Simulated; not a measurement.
# Field gradients at the nuclei in Be3P2H4O10

The cell is a Materials Project structure (computed, not necessarily an observed phase), atoms as given.

Space group C2/c (No. 15); a = 16.1718, b = 4.6238, c = 9.6463 Å, β = 94.82°.

| site | Wyckoff | site symmetry | x | y | z |
| --- | --- | --- | --- | --- | --- |
| Be1 | 8f | 1 | 0.7523 | 0.0454 | 0.3424 |
| Be5 | 4e | 2 | 0.5000 | 0.6884 | 0.2500 |
| H7 | 8f | 1 | 0.4338 | 0.0973 | 0.3114 |
| H8 | 8f | 1 | 0.4086 | 0.1739 | 0.9042 |
| P | 8f | 1 | 0.8444 | 0.0421 | 0.1053 |
| O19 | 8f | 1 | 0.3232 | 0.8641 | 0.1084 |
| O23 | 8f | 1 | 0.1675 | 0.0812 | 0.0438 |
| O24 | 8f | 1 | 0.4539 | 0.0846 | 0.8543 |
| O27 | 8f | 1 | 0.2184 | 0.1189 | 0.8009 |
| O35 | 8f | 1 | 0.9331 | 0.9806 | 0.1678 |

One atom of each set is listed; the run and its k-mesh use a cell of 38 atoms with edges of 8.41, 8.41, 9.65 Å.

The numbers come from a DFT calculation (r2SCAN, plane waves and PAW, scalar-relativistic, 500 eV cutoff, Γ-centred 5×5×3 k-points, Fermi–Dirac smearing 0.02 eV).

V_zz is the principal component of the electric field gradient with the largest magnitude, η = (V_xx − V_yy)/V_zz and C_Q = eQV_zz/h. ν_Q = 3|C_Q|/[2I(2I − 1)].

⁹Be: I = 3/2, Q = 52.88 mb; ²H: I = 1, Q = 2.858 mb; 17O: I = 5/2, Q = -25.58 mb. Nuclear quadrupole moments: year-2017 set (Pyykkö).

```csv
site,atoms,first shell,C_Q (MHz),η,ν_Q (MHz)
Be1,4,4 O at 1.59–1.68 Å,-0.226,0.63,0.113
Be5,2,4 O at 1.61–1.67 Å,-0.284,0.88,0.142
H7,4,1 O at 0.98 Å; also 1 O at 2.25 Å,0.252,0.13,0.378
H8,4,1 O at 1.00 Å; also 1 O at 1.78 Å,0.198,0.15,0.297
O19,4,"1 P at 1.53 Å, 1 Be at 1.59 Å, angle 134°",-6.11,0.17,0.916
O23,4,"1 P at 1.54 Å, 1 Be at 1.64 Å; also 1 H at 1.78 Å",-6.06,0.36,0.909
O24,4,"2 H at 0.98–1.00 Å, 1 Be at 1.67 Å",9.42,0.66,1.41
O27,4,"1 P at 1.60 Å, 2 Be at 1.68 Å",-5.88,0.84,0.883
O35,4,"1 P at 1.53 Å, 1 Be at 1.61 Å, angle 131°",-6.07,0.19,0.910
```

At H7 and H8 V_zz points along its bond to O (within 2°) in each case.

P has no stable isotope with a ground-state quadrupole moment in the table, so these sites are left out.

At this cell the principal stresses reach 5 GPa in size with r2SCAN, which can matter for small gradients. The largest force is 0.5 eV/Å, so the atoms aren't at the calculated equilibrium and relaxing them would move these values. The lattice is static: at room temperature water may turn and average the couplings of its hydrogen.

The run behind this (38 atoms in its input) took 3.6 min (wall time) on one thread of Arm Neoverse V2. Launch command: `dft run input.yaml --threads 1 --pin off --max-ram 2560MiB --backend cpu --events-out ev --progress --plain --runs-dir out`. The host was shared, so the time is rough. The program was a development build.
